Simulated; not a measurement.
HfSiO4:
```
CELL_PARAMETERS angstrom
     -3.29119     3.29119     2.98548
      3.29119    -3.29119     2.98548
      3.29119     3.29119    -2.98548
ATOMIC_POSITIONS crystal
  Hf 0.75000 0.25000 0.50000
  Hf 0.00000 0.00000 0.00000
  Si 0.25000 0.75000 0.50000
  Si 0.50000 0.50000 0.00000
  O  0.13525 0.31986 0.81539
  O  0.06986 0.75447 0.68461
  O  0.50447 0.31986 0.18461
  O  0.06986 0.38525 0.31539
  O  0.61475 0.93014 0.68461
  O  0.68014 0.86475 0.18461
  O  0.24553 0.93014 0.31539
  O  0.68014 0.49553 0.81539
```

Relaxed with r²SCAN.

Problem. Decompose the optical modes at the zone centre into irreducible representations, and say which are infrared and Raman allowed.

Solution. Point group 4/mmm: Γ_opt = 2A1g + A1u + A2g + 3A2u + 4B1g + B1u + B2g + 2B2u + 5Eg + 4Eu. Infrared: A2u, Eu. Raman: A1g, B1g, B2g, Eg.

Problem. Assign frequencies (DFPT, r²SCAN (plane waves, PAW); without the LO–TO term).

Solution. B1u 144, B1g 154, Eg 166, Eg 211, Eu 246, A2g 260, B2g 269, A2u 289, Eg 344, Eu 380, B1g 398, A1u 414, Eu 429, A1g 444, Eg 545, B2u 570, A2u 599, B1g 641, Eu 878, Eg 935, B2u 950, A1g 982, A2u 989, B1g 1026 cm⁻¹.

Subscripts of B labels follow the axes of the standard setting.

Space group I4_1/amd. Symmetry was held in the r²SCAN relaxation. No spin polarisation was allowed. Spin–orbit coupling is left out wherever it is not named.

Potentials: the later of the program's two PAW sets.
